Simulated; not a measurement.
K₃AuO:
```xyz
5
Lattice="5.2244 0.0000 0.0000 0.0000 5.2244 0.0000 0.0000 0.0000 5.2244" Properties=species:S:1:pos:R:3 pbc="T T T"
K      0.0000     2.6122     2.6122
K      2.6122     0.0000     2.6122
K      2.6122     2.6122     0.0000
Au     0.0000     0.0000     0.0000
O      2.6122     2.6122     2.6122
```

Relaxed with r²SCAN. Special points in fractions of this cell's reciprocal vectors: Γ (0.000, 0.000, 0.000); X (0.000, 0.500, 0.000); M (0.500, 0.500, 0.000); R (0.500, 0.500, 0.500).

List the band energies nearest the valence-band maximum at these points for r²SCAN with spin–orbit coupling in a plane-wave PAW code.

In eV from the valence-band maximum; about four levels below and three above (degenerate sets whole), none deeper than 8.9 eV; points with the same levels are listed once.

| k | below | above |
|---|---|---|
| Γ | 0.00 0.00 0.00 0.00 | 3.25 3.25 4.19 4.19 4.19 4.19 4.19 4.19 4.19 4.19 |
| X | -0.07 -0.07 -0.06 -0.06 | 0.65 0.65 2.95 2.95 |
| M | -0.88 -0.88 -0.88 -0.88 -0.16 -0.16 | 1.37 1.37 1.74 1.74 |
| R | -0.87 -0.87 -0.87 -0.87 | 1.81 1.81 2.43 2.43 2.43 2.43 |

Space group Pm-3m (anti-perovskite). The first step of the workflow began from a Materials Project structure, measured or hypothetical; the Crystallography Open Database files this formula in space group No. 221, but the cells were not matched. Its standing as an ambient phase is unchecked. The cell was relaxed with r²SCAN under the symmetry of its start; whether a distortion lowers the energy is not shown.

Potentials: the later of the program's two PAW sets.
